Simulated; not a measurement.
The relaxed structure here is a generated cell of Ge: the first start was made by placing the elements on the sites of a structure type, and the end was not matched to a known phase here, so it may be hypothetical. Known forms of Ge include space group No. 227.

One stationary structure of Ge. Method: PBEsol (plane waves to 420 eV, PAW, scalar-relativistic).

```cif
data_Ge
_chemical_formula_sum 'Ge1'
_space_group_name_H-M_alt 'P 1'
_space_group_IT_number 1
_cell_length_a 2.66814
_cell_length_b 2.66814
_cell_length_c 2.66814
_cell_angle_alpha 90.000
_cell_angle_beta 90.000
_cell_angle_gamma 90.000
loop_
_space_group_symop_operation_xyz
  'x, y, z'
loop_
_atom_site_label
_atom_site_type_symbol
_atom_site_fract_x
_atom_site_fract_y
_atom_site_fract_z
_atom_site_occupancy
Ge1 Ge 0.50000 0.50000 0.50000 1
```

Task: Determine the symmetry and give the standard cell with its independent sites.

Result: Space group Pm-3m (No. 221); a = 2.668 Å, b = 2.668 Å, c = 2.668 Å, α = 90.00°, β = 90.00°, γ = 90.00°

| atom | site | symmetry | x | y | z |
|---|---|---|---|---|---|
| Ge | 1b | m-3m | 0.5000 | 0.5000 | 0.5000 |

This is the AFLOW prototype A_cP1_221_a (A_h).

Task: Give the shortest distances between elements (the closest pairs, up to four, under 3.6 Å).

Result: Ge–Ge 2.67 Å.

| Quantity | Value |
|---|---|
| Volume per atom | 18.99 Å³ |
| Band gap | no gap (metallic) |
| Density of states at the Fermi level | about 0.52 states/eV/atom (0.05 eV Fermi–Dirac broadening, 17×17×17 k-mesh) |

No spin polarisation in the result.

It was reached from a disturbed copy of a Pm-3n (No. 223) cell, against which it lies -0.14 eV/atom.
